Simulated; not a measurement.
Relaxed sheet of Hf2NO2 (a trial structure of the M2XT2 fcc type):

```
CELL_PARAMETERS angstrom
3.21426 0.00000 0.00000
-1.60713 2.78363 0.00000
0.00000 0.00000 34.00000
ATOMIC_POSITIONS crystal
Hf 0.33333 0.66667 0.53928
Hf 0.66667 0.33333 0.46072
N 0.00000 0.00000 0.50000
O 0.66667 0.33333 0.56841
O 0.33333 0.66667 0.43159
```

These are results of DFT PBE+D3(BJ), scalar-relativistic, plane waves, PAW, not measurements. Plane waves to 420 eV, a k mesh through Γ of 12×12×1 on the computed 5-atom cell and Gaussian smearing (0.10 eV); no spin polarisation. The sheet is isolated along c (Coulomb cut-off).

Atoms relax at each strain; stress is positive in compression. Unstrained: gap none (metal or semimetal), thickness 4.652 Å.

Under strain along x (y held):

| strain (%) | ΔE (meV/cell) | σxx (N/m) | σyy (N/m) | gap | thickness (Å) |
| --- | --- | --- | --- | --- | --- |
| -2 | ? | ? | ? | ? | ? |
| +2 | 27.4 | -4.83 | -1.36 | none (metal or semimetal) | 4.604 |
| +5 | 161.6 | -11.09 | -3.11 | none (metal or semimetal) | 4.534 |

Q: Fill in the missing row.

A: ΔE (meV/cell): 27.2, σxx (N/m): 5.15, σyy (N/m): 1.63, gap: none (metal or semimetal), thickness (Å): 4.701.

Spin-orbit coupling is left out, which matters for the bands of heavy elements. Spin polarisation was left out, and a magnetic state may lie lower.

Wall time of the runs with 5 atoms in the input, where recorded: PBE+D3(BJ) cell relaxation, 4.1 min on one thread of Intel Xeon at 2.5 GHz (Skylake/Cascade Lake); PBE+D3(BJ) relaxation (3 runs), 4.7 to 5.4 min each on one thread of Intel Xeon at 2.7 GHz. The times give a sense of scale, and aren't a controlled comparison. The hosts were shared, and the program was a development build.
